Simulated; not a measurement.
An input:

Input:
```yaml
crystal:
  lattice:
    - [3.808561728, 0.0, 0.0]
    - [-1.904280864, 3.2983112083, 0.0]
    - [0.0, 0.0, 18.6872120794]
  atoms:
    - { symbol: Zn, position: [0.3333333333, 0.6666666667, 0.8332706325] }
    - { symbol: Zn, position: [0.6666666667, 0.3333333333, 0.3332706325] }
    - { symbol: Zn, position: [0.6666666667, 0.3333333333, 0.6668331429] }
    - { symbol: Zn, position: [0.3333333333, 0.6666666667, 0.1668331429] }
    - { symbol: Zn, position: [0.0, 0.0, 0.4999972958] }
    - { symbol: Zn, position: [0.0, 0.0, 0.9999972958] }
    - { symbol: S, position: [0.3333333333, 0.6666666667, 0.9581278624] }
    - { symbol: S, position: [0.6666666667, 0.3333333333, 0.4581278624] }
    - { symbol: S, position: [0.6666666667, 0.3333333333, 0.7916596244] }
    - { symbol: S, position: [0.3333333333, 0.6666666667, 0.2916596244] }
    - { symbol: S, position: [0.0, 0.0, 0.625111442] }
    - { symbol: S, position: [0.0, 0.0, 0.125111442] }
kpoints:
  mp_grid: { grid: [8, 8, 2] }
hamiltonian:
  xc: r2scan
  pseudopotentials: { kind: paw }
scf:
  occupations: { method: gaussian, width: 0.01 }
relax:
  f_tol: 0.01
  max_steps: 60
  cell: { stress_tol: 0.015 }
output: { eigenvalues: true }
```

Task: How many symmetry operations and irreducible k-points will the run report?

Result: 12 operations, 20 of 128 k-points.

Task: With a cutoff of 500 eV, how many plane waves at Γ?

Result: 5895.

It took very roughly 2.8 core-minutes on shared server cores.

Space group P6_3mc (6H polytype). The first step of the workflow began from a Materials Project structure, measured or hypothetical. Its sites differ from those of the usual phase in this space group: another stacking or structure type. The r²SCAN relaxation kept the symmetry of its start; its stability against distortions is not shown here.

Potentials: the later of the program's two PAW sets.

The program is a plane-wave DFT code.
